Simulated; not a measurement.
KRb₂TlF₆ in space group Fm-3m (No. 225; K on 4b, Rb on 8c, Tl on 4a, F on 24e) at seven volumes, DFT-r²SCAN with PAW potentials, shape and atoms relaxed at each. One row is withheld.

```
V (Å³/atom)  P (GPa)  gap on the k-mesh (eV)
-----------  -------  ----------------------
18.172             ?                       ?
18.771          2.65                    4.63
19.370          1.19                    4.57
19.969          0.00                    4.52
20.568         -0.98                    4.47
21.167         -1.78                    4.42
21.766         -2.42                    4.37
```

Task: Fit the shown pressures and predict the withheld one.

Result: Third-order Birch–Murnaghan: P = (3/2)B₀(x^(7/2) − x^(5/2))[1 + (3/4)(B′ − 4)(x − 1)] with x = (V₀/V)^(2/3). Least squares on the six rows gives V₀ = 19.967 Å³/atom, B₀ = 35.96 GPa, B′ = 5.72. At V = 18.172, x = 1.0648 and P = 4.43 GPa. The run itself gave 4.43 GPa.

Task: Do the same for the gap.

Result: A parabola in y = ln(V/V₀) gives E_g = 4.52 + (-1.7)y + (0)y² eV; at y = -0.0942 that is 4.69 eV. The run gave 4.70 eV.

The workflow started from a Materials Project entry (that database holds measured and hypothetical structures alike); the Crystallography Open Database copy checked does not list it. Whether it is the stable phase at ambient conditions was not checked. The cell was relaxed with r²SCAN under the symmetry of its start; its stability against distortions is not shown here. Spin–orbit coupling is left out wherever it is not named.

Potentials: the later of the program's two PAW sets.
